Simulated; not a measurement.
NbSiO:
Space group P4/nmm, origin choice 1 (No. 129); a = b = 3.267 Å, c = 6.894 Å, α = β = γ = 90.00°

```csv
atom,site,symmetry,x,y,z
Nb,2c,4mm,0.5000,0.0000,0.2990
Si,2a,-4m2,0.0000,0.0000,0.0000
O,2c,4mm,0.0000,0.5000,0.3904
```

Relaxed at zero pressure with DFT-r²SCAN with PAW potentials.

Question: The volume is raised by 9 % and shape and atoms relax at that volume. What pressure results, and how do the axes share the change?

Answer: -14.3 GPa; a 3.4 %, b 3.4 %, c 1.9 %; the energy rises by 54 meV/atom.

Question: Give the new structure.

Answer: 
Space group P4/nmm, origin choice 1 (No. 129); a = b = 3.379 Å, c = 7.026 Å, α = β = γ = 90.00°

```
atom  site  symmetry       x       y       z
----  ----  --------  ------  ------  ------
Nb      2c       4mm  0.5000  0.0000  0.2990
Si      2a      -4m2  0.0000  0.0000  0.0000
O       2c       4mm  0.0000  0.5000  0.3959
```

The phase is kept; no other phase was compared at this pressure.

The start of the workflow was typed in or built on a structure type; neither database checked (COD, Materials Project) lists it. Its standing as an ambient phase is unchecked. The cell was relaxed with r²SCAN under the symmetry of its start; whether a distortion lowers the energy is not shown. The workflow began spin-polarised and lost its moments.

Potentials: the earlier of the program's two PAW sets. The files were generated under PBE; for other functionals the program regenerates the frozen cores, and for LDA and PBEsol the local potential too.
